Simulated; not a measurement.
Input:

Input:
```yaml
crystal:
  lattice:
    - [0.0, 5.4976473331, 5.4976473331]
    - [5.4976473331, 0.0, 5.4976473331]
    - [5.4976473331, 5.4976473331, 0.0]
  atoms:
    - { symbol: Bi, position: [0.0, 0.0, 0.0] }
    - { symbol: Ag, position: [0.5, 0.5, 0.5] }
    - { symbol: Cs, position: [0.25, 0.25, 0.25] }
    - { symbol: Cs, position: [0.75, 0.75, 0.75] }
    - { symbol: Br, position: [0.2554972405, 0.7445027595, 0.2554972405] }
    - { symbol: Br, position: [0.2554972405, 0.7445027595, 0.7445027595] }
    - { symbol: Br, position: [0.7445027595, 0.2554972405, 0.7445027595] }
    - { symbol: Br, position: [0.7445027595, 0.2554972405, 0.2554972405] }
    - { symbol: Br, position: [0.2554972405, 0.2554972405, 0.7445027595] }
    - { symbol: Br, position: [0.7445027595, 0.7445027595, 0.2554972405] }
kpoints:
  mp_grid: { grid: [5, 5, 5] }
  band_path:
    path:
      - [[0.0, 0.0, 0.0], [0.5, 0.0, 0.5], [0.625, 0.25, 0.625]]  # Γ-X-U
      - [[0.375, 0.375, 0.75], [0.0, 0.0, 0.0], [0.5, 0.5, 0.5], [0.5, 0.25, 0.75], [0.5, 0.0, 0.5]]  # K-Γ-L-W-X
      - [VBM, CBM]
    npoints: 18
basis: { xc_grid: 2 }
hamiltonian:
  xc: lda
  pseudopotentials: { kind: paw }
scf:
  n_extra_bands: 20
  convergence: { dr2_threshold: 0.0000000001 }
  occupations: { method: fixed }
checkpoint: { write: static.run }
output:
  forces: true
  stress: true
  eigenvalues: true
  cutoff_correction: 700 eV
  dos:
    e_range: [-15.0, 12.0]
    de: 0.05
    nscf_kmesh: { grid: [7, 7, 7] }
    projected: { site_lists: { cell: [Ag, Bi, Br, Cs] } }
```

Output (shortened):

```
Pseudopotential: Bi, paw, valence charge 15
Pseudopotential: Ag, paw, valence charge 19
Pseudopotential: Cs, paw, valence charge 9
Pseudopotential: Br, paw, valence charge 7
Functional definition: SPW92
Crystal: 10 atoms, lattice volume = 332.323 Å³
Basis set: ecut = 420 eV, 6423 PW (Γ), exchange–correlation on 108×108×108 points (8 copies of the dense FFT grid, shifted against one another)
Bands: 67, of which v1, the nominal top of the filled ones, is band 47 counted from 1 (46 counted from 0)
Symmetry: 48 space group operations
Space group: Fm-3m (ITA 225), of the structure as read, at distance tolerance 6.9e-5 Å
k-points: 10 of 125
SCF iter   1: F=—  HF=-46728.025277 eV  |F-HF|=—  |Δ(HF+E_count)|=         —  Δρ=5.56e-3  dr2=9.23e-2  ethr=1.77e-3  ⟨swp⟩=5.0  Hψ=2328  notcnv=0  defer=175
preconditioner: auto → Resta (q_TF=auto, 2.210 Å⁻¹)
SCF iter   2: F=—  HF=-46728.005087 eV  |F-HF|=—  |Δ(HF+E_count)|=   2.02e-2  Δρ=2.53e-3  dr2=1.56e-2  ethr=9.82e-5  ⟨swp⟩=2.9  Hψ=1282  notcnv=0  defer=178
SCF iter   3: F=—  HF=-46728.002231 eV  |F-HF|=—  |Δ(HF+E_count)|=   2.86e-3  Δρ=1.27e-3  dr2=4.05e-3  ethr=1.66e-5  ⟨swp⟩=2.0  Hψ=755  notcnv=0  defer=177
SCF iter   4: F=—  HF=-46728.001575 eV  |F-HF|=—  |Δ(HF+E_count)|=   6.56e-4  Δρ=1.48e-4  dr2=8.00e-5  ethr=4.31e-6  ⟨swp⟩=2.1  Hψ=759  notcnv=0  defer=177
SCF iter   5: F=—  HF=-46728.001567 eV  |F-HF|=—  |Δ(HF+E_count)|=   7.09e-6  Δρ=3.80e-5  dr2=7.32e-6  ethr=8.51e-8  ⟨swp⟩=2.1  Hψ=990  notcnv=0  defer=174
SCF iter   6: F=—  HF=-46728.001491 eV  |F-HF|=—  |Δ(HF+E_count)|=   7.66e-5  Δρ=1.08e-5  dr2=7.58e-7  ethr=7.79e-9  ⟨swp⟩=2.0  Hψ=1015  notcnv=0  defer=168
SCF iter   7: F=—  HF=-46728.001491 eV  |F-HF|=—  |Δ(HF+E_count)|=   1.11e-7  Δρ=2.84e-6  dr2=6.41e-8  ethr=8.06e-10  ⟨swp⟩=2.0  Hψ=959  notcnv=0  defer=168
SCF iter   8: F=—  HF=-46728.001491 eV  |F-HF|=—  |Δ(HF+E_count)|=   5.54e-9  Δρ=7.40e-7  dr2=2.92e-9  ethr=6.82e-11  ⟨swp⟩=2.0  Hψ=829  notcnv=0  defer=168
SCF iter   9: F=-46728.001491 eV  HF=-46728.001491 eV  |F-HF|=2.18e-11  |Δ(HF+E_count)|=  8.00e-11  Δρ=1.49e-7  dr2=9.40e-11  ethr=1.00e-12  ⟨swp⟩=20.2  Hψ=6134  notcnv=0
SCF 1 converged in 9 iterations: F = -46728.001491 eV  dr2 = 9.40e-11
NSCF: frozen V_eff on 16 k-points
NSCF: frozen V_eff on 16 k-points
NSCF: frozen V_eff on 16 k-points
NSCF: frozen V_eff on 9 k-points
NSCF: frozen V_eff on 6 k-points
NSCF: frozen V_eff on 6 k-points
NSCF: frozen V_eff on 6 k-points
NSCF: frozen V_eff on 6 k-points
NSCF: frozen V_eff on 129 k-points
NSCF: frozen V_eff on 20 k-points
SCF converged after 9 iterations
Free energy (F): -46728.001491 eV
Harris-Foulkes:  -46728.001491 eV  (|F-HF|=2.18e-11)
Internal energy: -46728.001491 eV  (E = F + TS)
E sigma→0 (E₀):  -46728.001491 eV
Estimated correction to a cutoff of 700 eV: -0.013014 eV
Fermi energy:    4.830395 eV
--- Per-component energies (eV) ---
  E_band       = -773.368916
  E_kinetic    = 1921.887346
  E_local      = -8187.690958  (includes V_loc(G=0)·N_el)
  E_nonlocal   = 1152.220394
  E_hartree    = 3214.808920
  E_xc         = -2249.473994
  E_vxc        = -1264.509625  (∫ρ·V_xc dr)
  E_paw        = -36895.317735  (= ΣΔE_a)
  E_vpaw       = -824.893369  (= ΣTr[D̂ρ^β])
  E_aug_tail   = -0.000271  (compensation charges beyond the density's cutoff)
  E_ewald      = -5686.935296
  E_core_change = 2.500103  (= ΣΔE_core)
  E_smearing   =  0.000000  (= −TS)
  E_closure    = 0.000000  (closes the sum)
  Σ components = -46728.001491   (vs F -46728.001491, Δ=0.00e0)
  [band-id]    e_kinetic+e_local+e_nonlocal+2·e_hartree+e_vxc+e_vpaw+e_augmentation_tail = -773.368643   (vs E_band -773.368916, Δ=2.73e-4)
--- Forces (eV/Å), atoms counted from 1 ---
  atom   1  Bi     0.00000000     0.00000000     0.00000000
  atom   2  Ag     0.00000000     0.00000000     0.00000000
  atom   3  Cs     0.00000000     0.00000000     0.00000000
  atom   4  Cs     0.00000000     0.00000000     0.00000000
  atom   5  Br     0.00000000    -0.00006429     0.00000000
  atom   6  Br     0.00006429     0.00000000     0.00000000
  atom   7  Br     0.00000000     0.00006429     0.00000000
  atom   8  Br    -0.00006429     0.00000000     0.00000000
  atom   9  Br     0.00000000     0.00000000    -0.00006429
  atom  10  Br     0.00000000     0.00000000     0.00006429
  max |Σ_I F_I| component: 1.37e-17 eV/Å
--- Stress (GPa, compression-positive) ---
        0.000151       0.000000       0.000000
        0.000000       0.000151       0.000000
        0.000000       0.000000       0.000151
  P = ⅓ Tr σ = 0.0002 GPa (0.002 kbar)
--- Band table (eV; the first three rows and the last of 10) ---
  k-point 0: bands = ["-85.6258", "-49.2120", "-49.2120", "-49.2120", "-18.1735", "-18.1735", "-18.1181", "-18.1181", "-18.1181", "-15.9333", "-15.9232", "-10.3087", "-9.6004", "-9.6004", "-9.6004", "-9.3720", "-9.3720", "-5.8708", "-2.8370", "-2.8370", …
  k-point 1: bands = ["-85.6258", "-49.2120", "-49.2120", "-49.2120", "-18.1735", "-18.1735", "-18.1181", "-18.1181", "-18.1181", "-15.9321", "-15.9239", "-10.2679", "-9.6705", "-9.5857", "-9.5857", "-9.3896", "-9.3896", "-5.8096", "-2.8165", "-2.8165", …
  k-point 2: bands = ["-85.6258", "-49.2120", "-49.2120", "-49.2120", "-18.1735", "-18.1735", "-18.1181", "-18.1181", "-18.1181", "-15.9292", "-15.9261", "-10.1737", "-9.8107", "-9.5538", "-9.5538", "-9.4260", "-9.4260", "-5.7096", "-2.7734", "-2.7734", …
  k-point 9: bands = ["-85.6258", "-49.2120", "-49.2120", "-49.2120", "-18.1735", "-18.1735", "-18.1181", "-18.1181", "-18.1181", "-15.9282", "-15.9266", "-10.1371", "-9.7699", "-9.6094", "-9.5838", "-9.4713", "-9.4027", "-5.6836", "-2.7413", "-2.7340", …
```

Cost: around 2.9 core-minutes (rough) on shared cores.

Symmetry was held in the LDA relaxation; of distortions, only those at the zone centre were tested, and some modes there are weakly imaginary. No spin polarisation was allowed. Spin–orbit coupling is left out wherever it is not named.

Potentials: the later of the program's two PAW sets.

The program is a plane-wave DFT code.
